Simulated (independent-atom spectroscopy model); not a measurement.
Computed as the mass-weighted sum of elemental attenuation coefficients from the Elam tables.

**Question.** What fraction of a narrow beam of 30 keV photons passes 0.013 mm of Th₄SiGe (density 10.301 g/cm³)?

**Answer.** The formula mass is 1029 g/mol (xraylib weights).

```csv
element,atoms,mass fraction,μ/ρ (cm²/g),product
Th,4,0.9021,38.92,35.11
Si,1,0.0273,1.436,0.03923
Ge,1,0.0706,13.86,0.9777
```

The sum is μ/ρ = 36.13 cm²/g, so μ = 372.1 cm⁻¹ and the transmission is exp(−μt) = 0.616.
